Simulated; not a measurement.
Relaxed In2Se3 (space group P-3m1):

```yaml
crystal:
  lattice:
    - [3.42532, -1.97772, 0.00000]
    - [3.42532, 1.97772, 0.00000]
    - [-0.00237, 0.00000, 9.54160]
  atoms:
    - { symbol: In, position: [0.66666, 0.66666, 0.80521] }
    - { symbol: In, position: [0.33334, 0.33334, 0.19479] }
    - { symbol: Se, position: [0.00000, 0.00000, 0.00000] }
    - { symbol: Se, position: [0.66677, 0.66677, 0.33410] }
    - { symbol: Se, position: [0.33323, 0.33323, 0.66590] }
```

Scan: atom 3 (Se, nearest neighbour In at 2.944 Å; its periodic images, 4.0 Å or more away, move with it) is displaced along Cartesian [111], direction (0.577, 0.577, 0.577) in Cartesian axes, by s. The other atoms stay.

Computed with r2SCAN+rVV10 (plane waves to 500 eV, PAW, scalar-relativistic). k mesh 8×8×3 (Γ-centred), Fermi-Dirac smearing 0.05 eV. E stands for the smeared free energy. In2Se3 was relaxed with its symmetry unable to fall. The relaxation of In2Se3 began in P-1 and ended in this group. This structure of In2Se3 comes from the Materials Project and wasn't matched to a measured cell, so whether it has been observed is unchecked; the measured ambient cells at hand have space group No. 160. ΔE is measured from the undisplaced structure.

```tsv
s (Å)	ΔE (meV/cell)
-0.590	457
-0.472	244
-0.354	withheld
-0.236	41
-0.118	9
0.000	0
0.118	9
0.236	41
0.354	withheld
0.472	244
0.590	457
```

Task: Fit an even polynomial form (powers 2, 4, 6) to the given rows and predict ΔE at s = -0.354.

Result: Least squares on the 9 given rows: ΔE = (600.5)·s² + (2530)·s⁴ + (-1390)·s⁶, in meV/cell with s in Å; root-mean-square residual 0.1 meV/cell. At -0.354 the fit gives 112 meV/cell; the calculation gives 113 meV/cell, so the interpolation is off by -1 (-0.9 %). The quadratic term alone would give 75 meV/cell.

(For displaced atoms, the force is minus the slope of the energy, and its curvature is a force constant, which sets phonon frequencies.)
